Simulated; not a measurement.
A starting guess for La:

```xyz
4
Lattice="3.7700 0.0000 0.0000 -1.8850 3.2649 0.0000 0.0000 0.0000 12.1300" Properties=species:S:1:pos:R:3 pbc="T T T"
La     0.0000     0.0000     0.0000
La     0.0000     0.0000     6.0650
La     0.0000     2.1766     3.0325
La     1.8850     1.0883     9.0975
```

Q: What pressure does the unnamed program at the PBE+D3(BJ) level (PAW) find here?

A: -1.9 GPa.

Q: Cell and atoms are relaxed under the start's symmetry. What changes?

A: The volume shrinks by 7.7 % and the energy changes by -17 meV/atom; space group P6_3/mmc. Structure at the end of this first relaxation, on a coarse k-mesh:
```xyz
4
Lattice="3.6796 0.0000 0.0000 -1.8398 3.1867 0.0000 0.0000 0.0000 11.7573" Properties=species:S:1:pos:R:3 pbc="T T T"
La     0.0000     0.0000     0.0000
La     0.0000     0.0000     5.8786
La     0.0000     2.1244     2.9393
La     1.8398     1.0622     8.8180
```

Symmetry was held in the PBE+D3(BJ) relaxation. The pairwise dispersion correction was not fitted to metals. Scalar-relativistic: spin–orbit coupling is off unless named, which matters more the heavier the elements.

Potentials: the later of the program's two PAW sets.
